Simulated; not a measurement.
rocksalt-structured FrCl

Method: PBE, scalar-relativistic; no spin polarisation; PAW, 600 eV, Γ-centred 6×6×6 mesh, 0.05 eV Gaussian smearing. The datasets are the program's generated set soft_2.

```yaml
crystal:
  lattice:
    - [0.00000, 3.61427, 3.61427]
    - [3.61427, 0.00000, 3.61427]
    - [3.61427, 3.61427, 0.00000]
  atoms:
    - { symbol: Fr, position: [0.50000, 0.50000, 0.50000] }
    - { symbol: Cl, position: [0.00000, 0.00000, 0.00000] }
```

The cell came from substitution into a structure type; whether the compound takes it is for experiment to say.

The cell is relaxed to zero pressure at this level.

Elastic constants come from the stress of slightly strained cells with relaxed atoms, in GPa, Voigt order xx, yy, zz, yz, xz, xy in the Cartesian frame of the vectors above.

```
25.57  4.80  4.80  0.00  0.00  0.00
 4.80 25.57  4.80  0.00  0.00  0.00
 4.80  4.80 25.57  0.00  0.00  0.00
 0.00  0.00  0.00  3.58  0.00  0.00
 0.00  0.00  0.00  0.00  3.58  0.00
 0.00  0.00  0.00  0.00  0.00  3.58
```

Work out the Voigt, Reuss and Hill moduli.

Voigt: K = (C11 + C22 + C33 + 2(C12 + C13 + C23))/9 = 11.7 GPa, G = (C11 + C22 + C33 − C12 − C13 − C23 + 3(C44 + C55 + C66))/15 = 6.3 GPa. Reuss, from the compliances S = C⁻¹: K = 11.7 GPa, G = 4.9 GPa. Hill means: K = 11.7 GPa, G = 5.6 GPa.

And Young's modulus, Poisson's ratio, Pugh's ratio and the anisotropy?

E = 9KG/(3K + G) = 14.4 GPa, ν = (3K − 2G)/(6K + 2G) = 0.29, K/G = 2.10 (over the 1.75 that Pugh's rule, made for metals, takes as the line between brittle and ductile), universal anisotropy index 5G_V/G_R + K_V/K_R − 6 = 1.5. The eigenvalues of C are 3.6, 3.6, 3.6, 21, 21, 35 GPa, all positive.

What sound velocities and Debye temperature follow for a polycrystal?

With a density of 4.545 g/cm³ (mean mass 129.2 u, 47.21 Å³/atom), K = 11.72 and G = 5.58 GPa from the unrounded constants, v_l = √((K + 4G/3)/ρ) = 2050 m/s and v_t = √(G/ρ) = 1110 m/s. The mean [(1/v_l³ + 2/v_t³)/3]^(−1/3) is 1240 m/s, and θ_D = (ħ/k_B)(6π²/V)^(1/3) v_m ≈ 102 K, with V the volume an atom. This is the low-temperature, elastic estimate.

For a cubic crystal three numbers say it all: C11 = 25.6, C12 = 4.8, C44 = 3.6 GPa. K = (C11 + 2C12)/3 = 11.7 GPa. The two shear moduli are C44 and C′ = (C11 − C12)/2 = 10.4 GPa, so Zener's ratio C44/C′ is 0.34: the crystal is stiffest along ⟨100⟩ and softest along ⟨111⟩. The Cauchy pressure C12 − C44 is 1.2 GPa; pair forces would make it zero if every atom sat on a centre of inversion, as here.

The equation of state, an independent route, gives B0 = 11.7 GPa, against 11.7 GPa here.

Cost: 12 s on 2 threads of Arm Neoverse V2 (shared host), peak memory 0.61 GiB.

 Spin–orbit coupling, which matters for such heavy elements, is left out.
